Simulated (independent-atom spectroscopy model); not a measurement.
# CsS₃: photoelectron survey

Material: CsS₃, density 3.104 g/cm³ (from a cell in the Crystallography Open Database). Simulated survey. Each area is atoms × Dirac-Hartree-Slater cross section × dipole angular factor (unpolarised light) × TPP-2M mean free path, with flat transmission and tabulated elemental binding energies, so there are no chemical shifts. The TPP-2M gap parameter is set to 0, which shortens the paths if the solid is an insulator. At this photon energy non-dipole terms are ignored and TPP-2M is extrapolated. Listed are full shells bound by more than 14 eV, with kinetic energy above 150 eV and area above 1 % of the strongest (a doublet is listed only if both partners pass the cuts on binding and kinetic energy, and then whole if its stronger partner passes 1 %); Auger lines and the 2s levels of N, O and F are left out, and shallow levels are bands in real solids.

Conditions: photon energy 2984.3 eV, 90° between source and analyser.

| binding energy (eV) | assignment | relative intensity |
| --- | --- | --- |
| 22.7 | Cs 5s | 1.4 |
| 77.5 | Cs 4d5/2 | 10.6 |
| 79.8 | Cs 4d3/2 | 7.5 |
| 161.3 | Cs 4p3/2 | 15.9 |
| 162.5 | S 2p3/2 | 7.1 |
| 163.6 | S 2p1/2 | 3.6 |
| 172.4 | Cs 4p1/2 | 8.3 |
| 230.9 | S 2s | 22.1 |
| 232.3 | Cs 4s | 7.9 |
| 726.6 | Cs 3d5/2 | 56.3 |
| 740.5 | Cs 3d3/2 | 39.9 |
| 1003.0 | Cs 3p3/2 | 59.2 |
| 1071.0 | Cs 3p1/2 | 29.7 |
| 1211.0 | Cs 3s | 22.9 |
| 2472.0 | S 1s | 100.0 |
